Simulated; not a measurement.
**RbCl (rock salt), energy over volume and axial ratio**

RbCl (rock salt)

```
RbCl
1.0
    0.00000     3.30692     3.30692
    3.30692     0.00000     3.30692
    3.30692     3.30692     0.00000
Cl Rb
1 1
Direct
  0.00000   0.00000   0.00000
  0.50000   0.50000   0.50000
```

The relaxed cell is deformed in two ways at once: its volume V is scaled, and at that volume it is stretched along z (the c axis of the conventional cell) so that c/a changes. Fractional atomic positions are held.

All values below come from r2SCAN (plane waves to 500 eV, PAW, scalar-relativistic). k mesh 9×9×9 (Γ-centred), Fermi-Dirac smearing 0.05 eV. E stands for the smeared free energy. Stress and pressure are positive under compression. RbCl was relaxed with its symmetry unable to fall. ΔE is measured from the relaxed starting cell.

ΔE (meV/atom), with V/V₀ across and (c/a)/(c/a)₀ down:

| (c/a)/(c/a)₀ \ V/V₀ | 0.920 | 0.960 | 1.000 | 1.040 | 1.080 |
|---|---|---|---|---|---|
| 0.880 | 87.7 | 65.9 | 53.2 | 47.7 | 48.0 |
| 0.940 | 30.0 | 16.5 | 11.1 | 12.1 | 18.0 |
| 1.000 | 14.4 | 3.3 | 0.0 | 2.7 | 10.2 |
| 1.060 | 26.4 | 13.4 | 8.4 | 9.7 | 15.9 |
| 1.120 | 57.5 | 39.4 | 30.0 | 27.5 | 30.4 |

P (GPa), with V/V₀ across and (c/a)/(c/a)₀ down:

```
(c/a)/(c/a)₀ \ V/V₀  0.920  0.960  1.000  1.040  1.080
-------------------  -----  -----  -----  -----  -----
0.880                 3.00   1.87   0.98   0.26  -0.30
0.940                 2.01   1.01   0.22  -0.40  -0.89
1.000                 1.73   0.77   0.01  -0.59  -1.05
1.060                 1.96   0.96   0.18  -0.44  -0.92
1.120                 2.56   1.48   0.63  -0.04  -0.57
```

Read from the data:

The shear modulus C′ = (C11 − C12)/2 (fit, atoms clamped) is 17.6 GPa. Lowest place on the grid: V/V₀ = 1.000, (c/a)/(c/a)₀ = 1.000 (0.0 meV/atom). Highest place on the grid: V/V₀ = 0.920, (c/a)/(c/a)₀ = 0.880 (87.7 meV/atom).

The 25 points together took around 3 core-minutes (rough).

(A scan under strain: stresses follow from slopes of the energy per volume, elastic moduli from its curvatures.)
